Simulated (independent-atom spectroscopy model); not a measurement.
**NaAs₃H₂O₉: X-ray fluorescence**

Material: NaAs₃H₂O₉, density 3.564 g/cm³ (from a DFT-relaxed cell). Calculated with the Sherman equation for a thick sample under monochromatic light: primary fluorescence only, ideal detector. Only a fixed set of main lines is modelled (Kα, Kβ; from Sc Lℓ, Lη, Lα, Lβ1-4,6,15, Lγ1-3; from Gd Mα and Mβ, which are rough), and Siegbahn partners within 80 eV are merged at their weighted mean. Lines under 1 keV or 0.3 % are left out.

Input settings:

```yaml
task: "xrf"
elements: ["Na", "As", "H", "O"]
counts: [1, 3, 2, 9]
density: 3.564   # g/cm^3
photon_energy: 22.163   # keV
incidence_angle: 45   # deg
take_off_angle: 45   # deg
```

Conditions: 22.163 keV photons, incidence 45°, take-off 45° from the surface.

```tsv
energy (keV)	assignment	relative intensity	depth (μm)
10.532	As Kα1,2	100.0	46
11.724	As Kβ1,3	17.0	53
11.864	As Kβ2	0.64	54
```

The depth is the 1/e sampling depth of each line in this geometry.

No peak is listed for Na, H, O: its lines are not excited, lie outside the range or fall under the cut.
